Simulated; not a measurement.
The relaxed structure here is a generated cell of Zr3Si: the first start was made by placing the elements on the sites of a structure type, and the end was not matched to a known phase here, so it may be hypothetical.

The end point of a relaxation of Zr3Si. Space group Im-3m (No. 229), AFLOW prototype A3B_cI8_229_b_a (as in H3S). All values below come from r2SCAN (plane waves to 500 eV, PAW, scalar-relativistic).

```xyz
4
Lattice="-2.8204 2.8204 2.8204 2.8204 -2.8204 2.8204 2.8204 2.8204 -2.8204" Properties=species:S:1:pos:R:3 pbc="T T T"
Zr     2.8204     0.0000     0.0000
Zr     0.0000     0.0000     2.8204
Zr     0.0000     2.8204     0.0000
Si     0.0000     0.0000     0.0000
```

```yaml
volume_per_atom: 22.44 Å³
band_gap: zero (metallic)
Density of states at the Fermi level: about 1.0 states/eV/atom (0.05 eV Fermi–Dirac broadening, 12×12×12 k-mesh)
shortest_distances: Zr–Zr 2.82 Å; Si–Zr 2.82 Å
k-mesh: 12×12×12
```

No spin polarisation in the result.

The run could not lower the symmetry of its start; a shaken copy of this end point relaxes with r2SCAN to R3m (No. 160), 0.88 eV/atom lower.
